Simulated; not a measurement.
With PBE+D3(BJ) (plane waves, PAW), Re in the dhcp (α-La type) structure (P6_3/mmc) relaxes to a = 2.758 Å, c = 8.899 Å. Re on 2a has 12 nearest neighbours from 2.74 Å (cuboctahedral); Re on 2c has 12 nearest neighbours from 2.74 Å (anticuboctahedral).

Electronic character: metallic (no gap).

The workflow started from a Materials Project entry (that database holds measured and hypothetical structures alike). Its sites differ from those of the usual phase in this space group: another stacking or structure type. Symmetry was held in the PBE+D3(BJ) relaxation; whether a distortion lowers the energy is not shown. The run is not spin-polarised. The pairwise dispersion correction was not fitted to metals. Axis ratios of metals converge slowly with the k-mesh, so a and c are less sure than the volume. Scalar-relativistic: spin–orbit coupling is off unless named, which matters more the heavier the elements.

Potentials: the later of the program's two PAW sets.
